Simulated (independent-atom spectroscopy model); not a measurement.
X-ray reflectivity of Ga₂O₃ / Zr / TiO₂ / GaAs

Calculated: specular X-ray reflectivity by Parratt recursion with Névot-Croce roughness and Henke factors; no beam divergence or background; θ is the grazing angle of incidence, not 2θ. Photon energy 8047.8 eV; layers from the top.

```csv
layer,density (g/cm³),thickness (nm),roughness of its top (nm)
Ga₂O₃,5.61,34.6,0.48
Zr,5.56,3.1,0.55
TiO₂,3.71,2.65,0.77
GaAs,5.32,substrate,0.59
```

```tsv
θ (°)	log₁₀ R
0.07	0.00
0.09	-0.01
0.11	-0.01
0.13	-0.01
0.15	-0.01
0.17	-0.01
0.19	-0.01
0.21	-0.02
0.23	-0.02
0.25	-0.02
0.27	-0.03
0.29	-0.04
0.31	-0.06
0.33	-0.23
0.35	-0.94
0.37	-0.73
0.39	-1.05
0.41	-1.59
0.43	-1.27
0.45	-1.26
0.47	-1.65
0.49	-2.12
0.51	-1.75
0.53	-1.63
0.55	-1.84
0.57	-2.37
0.59	-2.41
0.61	-2.05
0.63	-2.01
0.65	-2.26
0.67	-2.78
0.69	-2.71
0.71	-2.38
0.73	-2.34
0.75	-2.57
0.77	-3.03
0.79	-3.03
0.81	-2.71
0.83	-2.63
0.85	-2.81
0.87	-3.21
0.89	-3.32
0.91	-3.02
0.93	-2.91
0.95	-3.03
0.97	-3.35
0.99	-3.58
1.01	-3.33
1.03	-3.17
1.05	-3.23
1.07	-3.48
1.09	-3.77
1.11	-3.64
1.13	-3.44
1.15	-3.42
1.17	-3.60
1.19	-3.90
1.21	-3.94
1.23	-3.73
1.25	-3.64
```

The reflectivity stays below one half from 0.35° on. Away from its ends the grid shows 10 minima deeper than 0.02 in log₁₀ R, and log₁₀ R is -3.6 at 1.25°.
